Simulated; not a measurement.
ZnS (NiAs type, space group No. 194), plane-wave PAW r²SCAN, all energies at zero smearing, with the estimated change up to a 700 eV cutoff added, with one set of potentials and settings (totals compare only within such a set). Cell of 4 atoms (2 Zn, 2 S): -8465.566 eV.

```csv
element,reference phase,E (eV/atom)
Zn,"P6_3/mmc, 2 atoms in the cell",-3325.6811
S,"P2/c, 32 atoms in the cell",-905.8150
```

Formation energy per atom, worked out: (-8465.566 − 2×(-3325.6811) − 2×(-905.8150))/4 = -0.643 eV/atom (-62 kJ per mol of atoms), at 0 K, without zero-point energy or fitted corrections.

The start of the workflow was typed in or built on a structure type; neither database checked (COD, Materials Project) lists it. It is not the phase usual at ambient conditions (space group No. 186, 216). Symmetry was held in the r²SCAN relaxation; whether a distortion lowers the energy is not shown. The references are the lowest solids computed at this level, not always the standard phases.

Potentials: the earlier of the program's two PAW sets. The files were generated under PBE; for other functionals the program regenerates the frozen cores, and for LDA and PBEsol the local potential too.
